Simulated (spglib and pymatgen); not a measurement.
A powder of CdI2 is trigonal.

Simulated powder pattern, Cu Kα, λ = 1.54184 Å (kinematic, ideal powder, no thermal factors, no anomalous dispersion; the 18 strongest lines at most, above 1 %, up to 2θ = 90°):

| 2θ (°) | I/Imax (%) |
|---|---|
| 12.17 | 62 |
| 24.47 | 12 |
| 25.07 | 12 |
| 25.91 | 14 |
| 26.95 | 100 |
| 28.17 | 29 |
| 29.56 | 17 |
| 31.09 | 37 |
| 32.75 | 13 |
| 34.51 | 16 |
| 38.33 | 22 |
| 42.13 | 62 |
| 44.02 | 15 |
| 44.63 | 25 |
| 50.16 | 11 |
| 50.73 | 17 |
| 67.53 | 28 |
| 68.00 | 14 |

Q: Index the lines and give the lattice centring and cell parameters.

A: Centring P, a = b = 4.2893 Å, c = 36.3728 Å, α = β = 90.00°, γ = 120.00°. Lines: 12.17° (0005), 24.47° (0 0 0 10), 25.07° (0 1 -1 3)+(1 0 -1 3), 25.91° (1 0 -1 4)+(0 1 -1 4), 26.95° (0 1 -1 5)+(1 0 -1 5), 28.17° (1 0 -1 6)+(0 1 -1 6), 29.56° (0 1 -1 7)+(1 0 -1 7), 31.09° (1 0 -1 8)+(0 1 -1 8), 32.75° (0 1 -1 9)+(1 0 -1 9), 34.51° (0 1 -1 10)+(1 0 -1 10), 38.33° (0 1 -1 12)+(1 0 -1 12), 42.13° (1 1 -2 0), 44.02° (1 1 -2 5), 44.63° (1 0 -1 15)+(0 1 -1 15), 50.16° (0 0 0 20), 50.73° (2 0 -2 5)+(0 2 -2 5), 67.53° (1 1 -2 20), 68.00° (1 2 -3 5)+(2 1 -3 5). The structure behind the pattern has space group P-3m1 (No. 164); the lines alone need not fix it.

Structure: Materials Project mp-567359, relaxed with DFT. Worked out with spglib and pymatgen to 0.01 Å.
